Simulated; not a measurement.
The relaxed structure here is a generated cell of Te: the first start was made by placing the elements on the sites of a structure type, and the end was not matched to a known phase here, so it may be hypothetical. Known forms of Te include space group No. 152.

A relaxed structure of Te. Level of theory: PBE (plane waves to 420 eV, PAW, scalar-relativistic).

```xyz
8
Lattice="6.1447 0.0000 0.0000 0.0000 6.1447 0.0000 0.0000 0.0000 6.1447" Properties=species:S:1:pos:R:3 pbc="T T T"
Te     1.5362     0.0000     3.0724
Te     4.6085     0.0000     3.0724
Te     0.0000     3.0724     1.5362
Te     0.0000     3.0724     4.6085
Te     3.0724     1.5362     0.0000
Te     3.0724     4.6085     0.0000
Te     0.0000     0.0000     0.0000
Te     3.0724     3.0724     3.0724
```

**Question.** Find the space group and the Wyckoff positions (tolerance 0.01 Å).

**Answer.** Space group Pm-3n (No. 223); a = b = c = 6.145 Å, α = β = γ = 90.00°

| atom | site | symmetry | x | y | z |
|---|---|---|---|---|---|
| Te | 6c | -4m.2 | 0.0000 | 0.5000 | 0.2500 |
| Te | 2a | m-3. | 0.0000 | 0.0000 | 0.0000 |

**Question.** Give the shortest distances between elements (the closest pairs, up to four, under 3.6 Å).

**Answer.** Te–Te 3.07 Å.

The volume per atom comes out as 29.00 Å³. The density is 7.31 g/cm³. The band gap is zero (metallic) and the density of states at the Fermi level is about 1.4 states/eV/atom (0.05 eV Fermi–Dirac broadening, 8×8×8 k-mesh).

No spin polarisation in the result.

The run could not lose the symmetry of its start, so the end can be a saddle point.

All atoms sit on sites fixed by symmetry, so only the cell could relax.
